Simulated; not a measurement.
According to plane-wave PAW PBE+D3(BJ), Ge2Sb2Te5 in the trigonal phase (R-3m; Pearson symbol hR9) relaxes to a = 4.215 Å, c = 51.626 Å. Te on 3a has 6 nearest neighbours from 2.97 Å (octahedral); Ge has 6 nearest neighbours from 2.95 Å (octahedral); Te on 6c has 6 nearest neighbours from 2.95 Å (octahedral); Sb has 6 nearest neighbours from 2.99 Å (octahedral). Its formation energy from the elements is -0.11 eV/atom, with no fitted shifts.

The Kohn–Sham gap is 0.23 eV (indirect). Electrons at the band edge weigh 0.086, 0.13, 0.57 mₑ (principal values). The hole mass is 0.031, 0.031, 0.24 mₑ (principal values).

The start of the workflow was typed in or built on a structure type; neither database checked (COD, Materials Project) lists it. It is not the phase usual at ambient conditions (space group No. 164). The cell was relaxed with PBE+D3(BJ) under the symmetry of its start; whether a distortion lowers the energy is not shown. The references are the lowest solids computed at this level, not always the standard phases. Spin–orbit coupling is left out wherever it is not named.

Potentials: the earlier of the program's two PAW sets.
